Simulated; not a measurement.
**Is this Ti₄Ge₃ stable against decomposition?**

Theory: DFT PBE, scalar-relativistic, plane waves, PAW. All cells share a 420 eV cutoff and Γ-centred k meshes spaced about 0.3 Å⁻¹ or finer (0.25 for metals, 2π included). No spin polarisation.

Energies over the elements count from the elements' standard structures at the same level, with no fitted energy shifts.

All energies are static (0 K, no zero-point motion).

The competitors are the elements and 6 reference phases of this chemical system (from databases or known types: Ti3Ge, Ti5Ge3, Ti5Ge4, Ti6Ge5, TiGe, TiGe2), relaxed at the same level; other known phases may be missing.

The candidate was reached from: a cell proposed by chemical analogy.

```cif
data_structure
_symmetry_space_group_name_H-M 'I-43d'
_symmetry_Int_Tables_number 220
_cell_length_a 7.7279
_cell_length_b 7.7279
_cell_length_c 7.7279
_cell_angle_alpha 90.000
_cell_angle_beta 90.000
_cell_angle_gamma 90.000
_cell_volume 461.52
loop_
_atom_site_label
_atom_site_type_symbol
_atom_site_symmetry_multiplicity
_atom_site_Wyckoff_symbol
_atom_site_fract_x
_atom_site_fract_y
_atom_site_fract_z
_atom_site_occupancy
Ti1 Ti 16 c 0.17722 0.67722 0.82278 1
Ge1 Ge 12 a 0.00000 0.25000 0.37500 1
```

Q: Is it stable, and against what?

A: Not stable. Its formation energy is -0.625 eV/atom. The lowest competing mixture at this composition is this:

| phase | space group | source | share of atoms | ΔE_f (eV/atom) |
| --- | --- | --- | --- | --- |
| Ti5Ge4 | Pnma (No. 62) | Materials Project | 0.7714 | -0.692 |
| Ti5Ge3 | P6_3/mcm (No. 193) | COD | 0.2286 | -0.701 |

The mixture lies at -0.694 eV/atom, and the candidate lies 69 meV/atom above it (68 meV/atom from unrounded values). It is metastable at best. Phonons aren't part of this comparison.
